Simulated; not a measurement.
What DFT gives for HfV2

```
CELL_PARAMETERS angstrom
0.00000 3.70462 3.70462
3.70462 0.00000 3.70462
3.70462 3.70462 0.00000
ATOMIC_POSITIONS crystal
Hf 0.00000 0.00000 0.00000
Hf 0.25000 0.25000 0.25000
V 0.62500 0.62500 0.62500
V 0.12500 0.62500 0.62500
V 0.62500 0.62500 0.12500
V 0.62500 0.12500 0.62500
```

The numbers come from plane-wave PAW DFT: PBE, no spin polarisation, 420 eV, 8×8×8 Γ-centred k points, fermi-dirac occupations (width 0.1 eV). Nothing was relaxed.

What do density and ELF say about some of the short contacts?

V–V at 2.62 Å: least valence density 0.29 e/Å³ and ELF 0.24 there. Hf–V at 3.07 Å: least valence density 0.20 e/Å³ and ELF 0.29 there. Hf–Hf at 3.21 Å: least valence density 0.17 e/Å³ and ELF 0.23 there. Both are smooth PAW fields, read partly inside the augmentation spheres.

Are the atoms at rest?

The forces vanish by the symmetry of the sites.

Metal or insulator?

It is a metal, with about 15 states/eV a cell as the mean within 0.25 eV of the Fermi level, mostly V d (60 %) and Hf d (26 %).

Which element gives electrons and which takes them?

Bader charges in e: Hf +0.77, V -0.39. In the mean Hf gives up most and V takes most.

Is the cell too large or too small?

The pressure is -4.2 GPa (compression positive), so with the atoms held at these fractions the cell would first shrink.

Is it stable against the elements?

0.04 eV an atom against the elements' usual phases (free molecules for gases, crystals otherwise, with no correction for O₂ or N₂), too near zero to call. Relaxing would lower it.

Origin: a known structure type with other elements, at an estimated volume, so it need not be a known compound. Caveats: no spin polarisation, so a magnetic state may lie lower.

Cost: the run behind this (6 atoms in its input) took 45 s (wall time) on one thread (processor not recorded). The program was a development build.
